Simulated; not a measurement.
## From formation energies to a reaction energy: KTe4F

All numbers below come from DFT PBE, scalar-relativistic, plane waves, PAW. Settings: cutoff 420 eV, Γ-centred meshes spaced at most about 0.3 Å⁻¹, and about 0.25 Å⁻¹ or finer for metals (2π included), Gaussian smearing. No spin polarisation.

The zero of energy is the elements' standard structures at the same level (F₂ as a molecule); no fitted shifts are applied.

These are static total energies at zero pressure. Spin–orbit coupling, which can matter for Te, is left out. The reference form of Te is held partly by dispersion forces, which this level lacks.

A trial structure of KTe4F (reached from: ErMnNi4 type (F-43m); relaxed: space group F-43m (No. 216), a = 8.986 Å) has a formation energy of -0.438 eV/atom. At its composition the lowest mixture among the elements and 11 reference phases computed alike (known compounds that weren't computed, and may change it: KF5) consists of these:

```
     phase   source  ΔE_f (eV/atom)
Te (solid)  element           0.000
KF (Fm-3m)      COD          -2.713
```

Q: Write the balanced decomposition and find its energy per atom, per formula unit and per mole of formula units.

A: Balancing K, Te and F gives KTe4F → 4 Te + KF. The left side holds 6 atoms, and the products take 4/6 (Te) and 2/6 (KF) of them. The mixture therefore lies at 4/6 × (0.000) + 2/6 × (-2.713) = -0.904 eV/atom. The reaction energy is -0.904 − (-0.438) = -0.466 eV/atom. Times 6 atoms that is -2.796 eV per KTe4F, and times 96.485 it is -270 kJ per mole of KTe4F. Decomposition is downhill, so the trial structure is unstable against this mixture.
